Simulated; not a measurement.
Screening note. At a bond pad, solder joint or contact a metal film reacts with Al. The energy released drives the reaction, and the change of volume leaves voids or stress.

The yardstick is AuAl2. A metal film 100 nm thick converts fully to the phase named, taking solid Al as needed.

Computed with a plane-wave PAW program. volume per atom: r²SCAN, relaxed cell; metal volume, Al volume: r²SCAN, the element in its room-temperature structure; ΔH_f: r²SCAN, 0 K, against the elements in the same set-up, no fitted corrections.

Runs started from generated cells: TiAl3 in the structure named, CoAl in the CuAu type, which relaxed to the CsCl type. Not checked to be the ambient phase: TiAl2 (Cmmm, oS12). Magnetic states: CoAl ferromagnetic, as set for this run. Magnetic at some levels of our runs and not at others: CoAl. Functionals of the SCAN family are commonly reported to give itinerant 3d magnets too large moments. Spin–orbit coupling is left out unless named. No other phase of the formula is at hand at the same level beside TiAl2 (Cmmm, oS12). ΔH_f counts from the lowest computed solid of each element: Al (Fm-3m), Au (Fm-3m), Co (double hcp, P6_3/mmc, ferromagnetic), Ti (ω phase, P6/mmm). At room temperature Co and Ti are hcp, and their metal volumes are those of hcp.

Working rules: product = film × (1 + y) × V/V(metal); Al consumed = film × y × V(Al)/V(metal); volume change = (1 + y)V/(V(metal) + yV(Al)) − 1; energy per metal atom = ΔH_f × (1 + y).

| crystal | Al atoms per metal atom | V (Å³/atom) | V of the metal (Å³/atom) | V of Al (Å³/atom) | ΔH_f (eV/atom) | product thickness (nm) | Al consumed (nm) | volume change (%) | energy per metal atom (eV) |
|---|---|---|---|---|---|---|---|---|---|
| CoAl (CsCl type) | 1.000 | 11.26 | 10.61 | 15.90 | −0.537 | ? | ? | ? | ? |
| AuAl2 (Fm-3m), reference | 2.000 | 18.09 | 17.53 | 15.90 | −0.485 | 310 | 181 | 10.0 | −1.46 |
| TiAl3 (I4/mmm) | 3.000 | 15.65 | 17.31 | 15.90 | −0.433 | ? | ? | ? | ? |
| TiAl2 (Cmmm, oS12) | 2.000 | 15.71 | 17.31 | 15.90 | −0.469 | 272 | 184 | −4.0 | −1.41 |

What belongs in the gaps?


- TiAl3: product thickness: 100 × (1 + 3.000) × 15.65/17.31 = 362 nm; Al consumed: 100 × 3.000 × 15.90/17.31 = 276 nm; volume change: 100 × ((1 + 3.000) × 15.65/(17.31 + 3.000 × 15.90) − 1) = −3.7 %; energy per metal atom: −0.433 × (1 + 3.000) = −1.73 eV.
- CoAl: product thickness: 100 × (1 + 1.000) × 11.26/10.61 = 212 nm; Al consumed: 100 × 1.000 × 15.90/10.61 = 150 nm; volume change: 100 × ((1 + 1.000) × 11.26/(10.61 + 1.000 × 15.90) − 1) = −15.1 %; energy per metal atom: −0.537 × (1 + 1.000) = −1.07 eV.

Ranking by volume change, least shrinkage first: AuAl2 (10.0 ± 1.2), TiAl3 (−3.7 ± 1.0) ≈ TiAl2 (Cmmm, oS12) (−4.0 ± 1.1), CoAl (−15.1 ± 0.96). The ± follows from allowances picked for this note (volume per atom 1 %, metal volume 1 %, 0.3 % on the figure itself), carried to first order and added in quadrature; ≈ joins neighbours closer than their two ± added in quadrature.

With Al in excess the reaction goes on to the richest stable phase, which need not be among the rows; which phase grows first, and how fast, is kinetic. Phases over 50 meV/atom above the lowest one at hand were not drawn (by r²SCAN where it compared them, else by the largest value; a layered or molecular lowest phase counts only with a dispersion term); other phases could lie lower still. The rows are a sample and no shortlist: familiar crystals first, some related and some not, whatever their agreement with measurement; tables with many equal figures were not kept. Limits of the draw: ΔH_f under −0.02 eV/atom; for ΔH_f, runs without a dispersion term and no Mn. As a rule kept out of such tables: 4f compounds, open-shell compounds run without a Hubbard term, cells found unstable in the tests at hand, cells close to a higher symmetry, and runs set to a pressure or over 12 % in volume from the crystal's fullest run.
